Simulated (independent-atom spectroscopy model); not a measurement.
**X-ray reflectivity of Pt / Be / Si**

Model calculation of the specular X-ray reflectivity by Parratt recursion with Névot-Croce roughness and Henke factors; no beam divergence or background; θ is the grazing angle of incidence, not 2θ. Photon energy 6930.3 eV; layers from the top.

| layer | density (g/cm³) | thickness (nm) | roughness of its top (nm) |
| --- | --- | --- | --- |
| Pt | 18.34 | 19.2 | 0.31 |
| Be | 1.66 | 24.3 | 0.25 |
| Si | 2.33 | substrate | 0.31 |

(θ (°), log₁₀ R): (0.080, -0.01), (0.110, -0.02), (0.140, -0.02), (0.170, -0.03), (0.200, -0.04), (0.230, -0.04), (0.260, -0.05), (0.290, -0.06), (0.320, -0.06), (0.350, -0.07), (0.380, -0.08), (0.410, -0.09), (0.440, -0.10), (0.470, -0.12), (0.500, -0.14), (0.530, -0.16), (0.560, -0.20), (0.590, -0.25), (0.620, -0.36), (0.650, -0.55), (0.680, -0.82), (0.710, -0.87), (0.740, -0.87), (0.770, -1.05), (0.800, -1.42), (0.830, -1.68), (0.860, -1.51), (0.890, -1.37), (0.920, -1.36), (0.950, -1.51), (0.980, -1.87), (1.010, -2.37), (1.040, -2.24), (1.070, -1.94), (1.100, -1.79), (1.130, -1.77), (1.160, -1.89), (1.190, -2.21), (1.220, -2.77), (1.250, -2.91)

The reflectivity stays below one half from 0.62° on. Away from its ends the grid shows 2 minima deeper than 0.02 in log₁₀ R, and log₁₀ R is -2.9 at 1.25°. Above the critical angle this step would barely resolve the fastest fringes.
